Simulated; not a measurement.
Harmonic thermodynamics of Ta$_{4}$SiPt

Computed with DFT PBE, scalar-relativistic, plane waves, PAW. Cutoff 420 eV, 8×8×8 k-points (Γ-centred), Gaussian smearing of 0.10 eV. No spin polarisation. Phonons by linear response, acoustic sum rule imposed.

Equilibrium structure at this level:
```xyz
6
Lattice="-3.1721 3.1721 2.5518 3.1721 -3.1721 2.5518 3.1721 3.1721 -2.5518" Properties=species:S:1:pos:R:3 pbc="T T T"
Ta   -0.9895    2.1826    1.2759
Ta    0.9895    4.1617    1.2759
Ta    2.1826    0.9895    1.2759
Ta    4.1617   -0.9895    1.2759
Si    0.0000    0.0000    2.5518
Pt    0.0000    0.0000    0.0000
```

It was reached by relaxing an invented guess, and it needn't be the stable form of this composition. In a metal, frequencies and elastic constants depend on the k mesh and the smearing, soft modes and shear constants most. Spin–orbit coupling is left out, which matters for heavy elements. The q mesh is coarse, so values between its points are rough.

Force constants from linear response on a 2×2×2 q mesh, interpolated to a fine mesh.

(1) Give the zero-point energy per atom.

(2) How large are the vibrational entropy and heat capacity at 300 K?

(3) Tabulate them against temperature.

## Answers

(1) 31.3 meV.

(2) S = 4.14 k_B and C_V = 2.81 k_B per atom, 94 % of the Dulong–Petit value.

(3)
```csv
T (K),F_vib (meV/atom),S (k_B/atom),C_V (k_B/atom)
100,26.8,1.43,1.95
200,7.1,3.03,2.61
300,-24.1,4.14,2.81
400,-63.4,4.96,2.89
500,-109.0,5.60,2.93
600,-159.6,6.14,2.95
700,-214.6,6.60,2.96
800,-273.2,6.99,2.97
900,-334.9,7.34,2.98
1000,-399.6,7.66,2.98
```

The PBE phonon run behind this needed 6.4 min of wall time on 3 threads of AMD EPYC 9R45 (Zen 5), with a peak memory of 2.8 GiB. Command: `dft run input.yaml --threads 3 --pin off --max-ram 7680MiB --backend cpu --events-out ev --progress --plain --runs-dir out`. The host was shared, and the program was a development build.
